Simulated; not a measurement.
Input file for the program:

Input:
```yaml
crystal:
  lattice:
    - [5.2909143807, 0.0, 0.0]
    - [-2.6454571904, 4.5820662629, 0.0]
    - [0.0, 0.0, 4.9305015771]
  atoms:
    - { symbol: Ta, position: [0.6669671026, 0.6669671026, 0.7531502725] }
    - { symbol: Ta, position: [0.3330328974, 0.3330328974, 0.2468497275] }
    - { symbol: Ta, position: [0.3330328974, 0.0, 0.7531502725] }
    - { symbol: Ta, position: [0.6669671026, 0.0, 0.2468497275] }
    - { symbol: Ta, position: [0.0, 0.3330328974, 0.7531502725] }
    - { symbol: Ta, position: [0.0, 0.6669671026, 0.2468497275] }
    - { symbol: N, position: [0.6666666667, 0.3333333333, 0.5] }
    - { symbol: N, position: [0.3333333333, 0.6666666667, 0.5] }
    - { symbol: N, position: [0.0, 0.0, 0.0] }
kpoints:
  mp_grid: { grid: [9, 9, 8] }
  band_path:
    path:
      - [[0.0, 0.0, 0.0], [0.5, 0.0, 0.0], [0.3333333333, 0.3333333333, 0.0], [0.0, 0.0, 0.0], [0.0, 0.0, 0.5], [0.5, 0.0, 0.5], [0.3333333333, 0.3333333333, 0.5], [0.0, 0.0, 0.5]]  # Γ-M-K-Γ-A-L-H-A
      - [[0.5, 0.0, 0.5], [0.5, 0.0, 0.0]]  # L-M
      - [[0.3333333333, 0.3333333333, 0.5], [0.3333333333, 0.3333333333, 0.0], [0.3333333333, 0.3333333333, -0.5]]  # H-K-H_2
    npoints: 11
hamiltonian:
  xc: r2scan
  pseudopotentials: { kind: paw }
scf:
  n_extra_bands: 18
  convergence: { dr2_threshold: 0.0000000001 }
  occupations: { method: gaussian, width: 0.05 }
checkpoint: { write: metal.run }
output:
  forces: true
  stress: true
  eigenvalues: true
  cutoff_correction: 700 eV
  dos:
    e_range: [-15.0, 12.0]
    de: 0.05
    nscf_kmesh: { grid: [14, 14, 13] }
    projected: { site_lists: { cell: [N, Ta] } }
```

Output (shortened):

```
Pseudopotential: Ta, paw, valence charge 13
Pseudopotential: N, paw, valence charge 5
Functional definition: r2SCAN
Crystal: 9 atoms, lattice volume = 119.532 Å³
Basis set: ecut = 500 eV, 3005 PW (Γ), exchange–correlation on 160×160×144 points (64 copies of the dense FFT grid, shifted against one another)
Bands: 65, of which v1, the nominal top of the filled ones, is band 47 counted from 1 (46 counted from 0)
Symmetry: 12 space group operations
Space group: P-31m (ITA 162), of the structure as read, at distance tolerance 4.9e-5 Å
k-points: 81 of 648
SCF iter   1: F=—  HF=-60829.399962 eV  |F-HF|=—  |Δ(HF+E_count)|=         —  Δρ=9.02e-3  dr2=6.17e-2  dr2_τ=4.85e-1  ethr=1.77e-3  ⟨swp⟩=6.0  Hψ=19828  notcnv=0  defer=403
preconditioner: auto → Kerker (q_TF=auto, 2.617 Å⁻¹)
SCF iter   2: F=—  HF=-60829.657823 eV  |F-HF|=—  |Δ(HF+E_count)|=   2.58e-1  Δρ=6.65e-3  dr2=3.90e-2  dr2_τ=1.67e-3  ethr=6.63e-5  ⟨swp⟩=2.0  Hψ=9864  notcnv=0  defer=995
SCF iter   3: F=—  HF=-60829.667980 eV  |F-HF|=—  |Δ(HF+E_count)|=   1.02e-2  Δρ=3.95e-3  dr2=1.83e-2  dr2_τ=3.85e-3  ethr=4.19e-5  ⟨swp⟩=2.0  Hψ=6594  notcnv=0  defer=995
SCF iter   4: F=—  HF=-60829.665326 eV  |F-HF|=—  |Δ(HF+E_count)|=   2.65e-3  Δρ=2.07e-3  dr2=5.13e-3  dr2_τ=3.05e-4  ethr=1.96e-5  ⟨swp⟩=2.0  Hψ=5227  notcnv=0  defer=995
SCF iter   5: F=—  HF=-60829.664449 eV  |F-HF|=—  |Δ(HF+E_count)|=   8.78e-4  Δρ=3.49e-4  dr2=1.76e-4  dr2_τ=1.01e-5  ethr=5.51e-6  ⟨swp⟩=2.0  Hψ=6081  notcnv=0  defer=995
SCF iter   6: F=—  HF=-60829.664460 eV  |F-HF|=—  |Δ(HF+E_count)|=   1.17e-5  Δρ=5.89e-5  dr2=4.81e-6  dr2_τ=2.71e-7  ethr=1.89e-7  ⟨swp⟩=2.0  Hψ=6095  notcnv=0  defer=995
SCF iter   7: F=—  HF=-60829.664461 eV  |F-HF|=—  |Δ(HF+E_count)|=   7.89e-7  Δρ=1.79e-5  dr2=3.06e-7  dr2_τ=4.97e-8  ethr=5.17e-9  ⟨swp⟩=2.0  Hψ=6127  notcnv=0  defer=995
SCF iter   8: F=—  HF=-60829.664461 eV  |F-HF|=—  |Δ(HF+E_count)|=   4.06e-8  Δρ=5.59e-6  dr2=3.43e-8  dr2_τ=5.00e-9  ethr=3.29e-10  ⟨swp⟩=2.0  Hψ=6088  notcnv=0  defer=995
SCF iter  10: F=-60829.664461 eV  HF=-60829.664461 eV  |F-HF|=7.28e-12  |Δ(HF+E_count)|=  6.91e-10  Δρ=2.15e-7  dr2=6.88e-11  dr2_τ=6.08e-12  ethr=1.00e-12  ⟨swp⟩=10.2  Hψ=26334  notcnv=0
SCF 1 converged in 10 iterations: F = -60829.664461 eV  dr2 = 6.88e-11
NSCF: frozen V_eff on 113 k-points
NSCF: frozen V_eff on 264 k-points
SCF converged after 10 iterations
Free energy (F): -60829.664461 eV
Harris-Foulkes:  -60829.664461 eV  (|F-HF|=7.28e-12)
Internal energy: -60829.661844 eV  (E = F + TS)
E sigma→0 (E₀):  -60829.663153 eV
Entropy (-TS):   -0.002617 eV (-0.291 meV/atom)
Estimated correction to a cutoff of 700 eV: -0.027108 eV
Fermi energy:    19.948486 eV
--- Per-component energies (eV) ---
  E_band       = -582.921153
  E_kinetic    = 2607.471600
  E_local      = -3631.124714  (includes V_loc(G=0)·N_el)
  E_nonlocal   = 222.108390
  E_hartree    = 1257.072770
  E_xc         = -1411.102370
  E_vxc        = -1592.697640  (∫ρ·V_xc dr)
  E_paw        = -50926.058889  (= ΣΔE_a)
  E_vpaw       = -784.118129  (= ΣTr[D̂ρ^β])
  E_aug_tail   = 0.000586  (compensation charges beyond the density's cutoff)
  E_vtau       = 81.293280  (kinetic-family band-sum trace: ∫τ·v_τ [+ j·A + Jᵃ·Aᵃ] dr)
  E_ewald      = -8943.402841
  E_core_change = -4.626375  (= ΣΔE_core)
  E_smearing   = -0.002617  (= −TS)
  E_closure    = 0.000000  (closes the sum)
  Σ components = -60829.664461   (vs F -60829.664461, Δ=0.00e0)
  [band-id]    e_kinetic+e_local+e_nonlocal+2·e_hartree+e_vxc+e_vpaw+e_augmentation_tail+e_vtau = -582.921087   (vs E_band -582.921153, Δ=6.59e-5)
--- Forces (eV/Å), atoms counted from 1 ---
  atom   1  Ta     0.00001832     0.00003174     0.00006757
  atom   2  Ta    -0.00001832    -0.00003174    -0.00006757
  atom   3  Ta    -0.00003665     0.00000000     0.00006757
  atom   4  Ta     0.00003665     0.00000000    -0.00006757
  atom   5  Ta     0.00001832    -0.00003174     0.00006757
  atom   6  Ta    -0.00001832     0.00003174    -0.00006757
  atom   7  N      0.00000000     0.00000000     0.00000000
  atom   8  N      0.00000000     0.00000000     0.00000000
  atom   9  N      0.00000000     0.00000000     0.00000000
  max |Σ_I F_I| component: 4.62e-18 eV/Å
--- Stress (GPa, compression-positive) ---
        0.000556       0.000000       0.000000
        0.000000       0.000556       0.000000
        0.000000       0.000000      -0.000782
  P = ⅓ Tr σ = 0.0001 GPa (0.001 kbar)
--- Band table (eV; the first three rows and the last of 81) ---
  k-point 0: bands = ["-50.4236", "-50.3409", "-50.3268", "-50.3268", "-50.3262", "-50.3262", "-17.0773", "-16.6886", "-16.5144", "-16.5144", "-16.4893", "-16.4893", "-16.4714", "-16.3594", "-16.3271", "-16.2367", "-16.2367", "-16.2145", "-16.2145", …
  k-point 1: bands = ["-50.4205", "-50.3441", "-50.3268", "-50.3268", "-50.3261", "-50.3261", "-17.0454", "-16.6758", "-16.6043", "-16.6043", "-16.4546", "-16.4329", "-16.4329", "-16.3794", "-16.3409", "-16.2765", "-16.2765", "-16.1464", "-16.1464", …
  k-point 2: bands = ["-50.4117", "-50.3530", "-50.3270", "-50.3270", "-50.3260", "-50.3260", "-16.9557", "-16.6943", "-16.6943", "-16.6394", "-16.4589", "-16.4589", "-16.4465", "-16.3968", "-16.3796", "-16.2370", "-16.2370", "-16.0842", "-16.0842", …
  k-point 80: bands = ["-50.3673", "-50.3670", "-50.3670", "-50.3235", "-50.3230", "-50.3230", "-16.8126", "-16.8126", "-16.7486", "-16.5251", "-16.4468", "-16.4468", "-16.4172", "-16.4172", "-16.4005", "-16.2001", "-16.1322", "-16.1322", "-16.0913", …
```

Cost: around 160 core-seconds (rough) on shared cores.

The workflow started from a Materials Project entry (that database holds measured and hypothetical structures alike); the Crystallography Open Database copy checked does not list it. Whether it is the stable phase at ambient conditions was not checked. The cell was relaxed with r²SCAN under the symmetry of its start; its stability against distortions is not shown here. The run is not spin-polarised. With an odd number of electrons in the cell and no spin polarisation, the count alone makes it a metal. Spin–orbit coupling is left out wherever it is not named.

Potentials: the later of the program's two PAW sets.

The program is a plane-wave DFT code.
